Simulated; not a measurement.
BeO (wurtzite, P6_3mc) at seven volumes, DFT-PBEsol with PAW potentials, shape and atoms relaxed at each. One row is withheld.

| V (Å³/atom) | P (GPa) | gap on the k-mesh (eV) |
|---|---|---|
| 6.247 | ? | ? |
| 6.453 | 15.11 | 8.17 |
| 6.659 | 7.02 | 7.83 |
| 6.865 | 0.01 | 7.51 |
| 7.071 | -6.08 | 7.21 |
| 7.277 | -11.37 | 6.92 |
| 7.482 | -15.96 | 6.65 |

Task: Fit the shown pressures and predict the withheld one.

Result: P = (3/2)B₀(x^(7/2) − x^(5/2))[1 + (3/4)(B′ − 4)(x − 1)] with x = (V₀/V)^(2/3). Least squares on the six rows gives V₀ = 6.865 Å³/atom, B₀ = 218 GPa, B′ = 3.70. At V = 6.247, x = 1.0649 and P = 24.48 GPa. The run itself gave 24.46 GPa.

Task: Do the same for the gap.

Result: A parabola in y = ln(V/V₀) gives E_g = 7.51 + (-10.4)y + (4)y² eV; at y = -0.0943 that is 8.53 eV. The run gave 8.53 eV.

The PBEsol relaxation kept the symmetry of its start; phonons on a q-mesh show no instability.

Potentials: the earlier of the program's two PAW sets. The files were generated under PBE; for other functionals the program regenerates the frozen cores, and for LDA and PBEsol the local potential too.
